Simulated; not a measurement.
**Structure search for LaHfO**

These are results of DFT PBE, scalar-relativistic, plane waves, PAW, not measurements. Settings: cutoff 420 eV, Γ-centred meshes spaced at most about 0.3 Å⁻¹, and about 0.25 Å⁻¹ or finer for metals (2π included), Gaussian smearing. No spin polarisation.

Energies over the elements count from the elements' standard structures at the same level (O₂ as a molecule), with no fitted energy shifts.

All energies are static (0 K, no zero-point motion). Only the structures computed here compete, so a lower one can exist. These runs have no spin–orbit coupling, which can matter for Hf. In P4/mmm, P-6m2 at 23.3 Å³/atom, P-6m2 at 27.4 Å³/atom an odd number of electrons in the primitive cell allows no gap without spin; a larger cell or a magnetic state could open one. A magnetic state wasn't ruled out in cells without spin, among them P4/mmm, P-6m2 at 23.3 Å³/atom, P-6m2 at 27.4 Å³/atom.

Invented guesses were relaxed alike, and ends that match in structure were merged. ΔE counts from the first row. Coordination counts O atoms around Hf and La (those within 1.25 times the shortest such distance or 1.15 times the sum of covalent radii, 1.27 where that leaves under three; a plus sign parts nearer from farther groups; the shortest distance is added where it exceeds 1.18 times the sum of covalent radii). The ends were matched against large subsets of the Crystallography Open Database and the Materials Project, so a missing match doesn't prove that a structure is unreported.

| # | reached from | type and space group | atoms | Å³/atom | coordination | ΔE (meV/atom) | gap on mesh (eV) | in databases |
| --- | --- | --- | --- | --- | --- | --- | --- | --- |
| 1 | LuCoC type (P4/mmm) | P4/mmm (No. 123) | 3 | 19.8 | La 4, Hf 2 | 0 | 0.00 | no match |
| 2 | GdClO type (P4/nmm) | P4/nmm (No. 129) | 6 | 24.1 | La 4, Hf 4+4 from 4.5 Å | 232 | 0.00 | no match |
| 3 | SrSiNi type (P-6m2) | P-6m2 (No. 187) | 3 | 23.3 | La 6 from 3.8 Å, Hf 3 | 473 | 0.00 | no match |
| 4 | HoCuSi type (P6_3/mmc) | P6_3/mmc (No. 194) | 6 | 23.6 | La 6 from 3.8 Å, Hf 3 | 498 | 0.00 | no match |
| 5 | GdNiAs type (P-6m2) | P-6m2 (No. 187) | 3 | 27.4 | La 3, Hf 6 from 3.9 Å | 979 | 0.00 | no match |
| 6 | SrBiAu type (P6_3/mmc) | P6_3/mmc (No. 194) | 6 | 20.5 | La 6, Hf 6 from 3.2 Å | 2580 | 0.00 | no match |

The lowest: Space group P4/mmm (No. 123), tetragonal, a = 3.719 Å, c = 4.299 Å. Around La lie 4 O at 2.63 Å, 8 Hf at 3.40 Å, 4 La at 3.72 Å and 2 La at 4.30 Å; Hf is surrounded by 2 O at 2.15 Å, 8 La at 3.40 Å and 4 Hf at 3.72 Å; around O lie 2 Hf at 2.15 Å and 4 La at 2.63 Å. Its energy over the elements is −1.77 eV/atom. A negative formation energy is needed for stability but isn't enough: competing phases decide. An observed structure of this formula, if there is one, may be missing.

```
La Hf O
1.0
     3.71945    0.00000    0.00000
     0.00000    3.71945    0.00000
     0.00000    0.00000    4.29875
La Hf O
1 1 1
Direct
  0.00000 0.00000 0.00000
  0.50000 0.50000 0.50000
  0.50000 0.50000 0.00000
```

The second: Space group P4/nmm (No. 129), tetragonal, a = 4.043 Å, c = 8.857 Å. La is surrounded by 4 O at 2.37 Å, 1 Hf at 3.59 Å, 4 La at 3.78 Å, 4 Hf at 3.99 Å and 4 La at 4.04 Å; Hf is surrounded by 4 Hf at 2.97 Å, 1 La at 3.59 Å and 4 La at 3.99 Å; O is surrounded by 4 La at 2.37 Å and 4 O at 2.86 Å. Counting O atoms around Hf and La, the first has La 4, Hf 2 and the second has La 4, Hf 4+4 from 4.5 Å. Cells relaxed within their symmetry can be saddle points. Some types were kept out of the candidates beforehand, so the set may lack a known form.
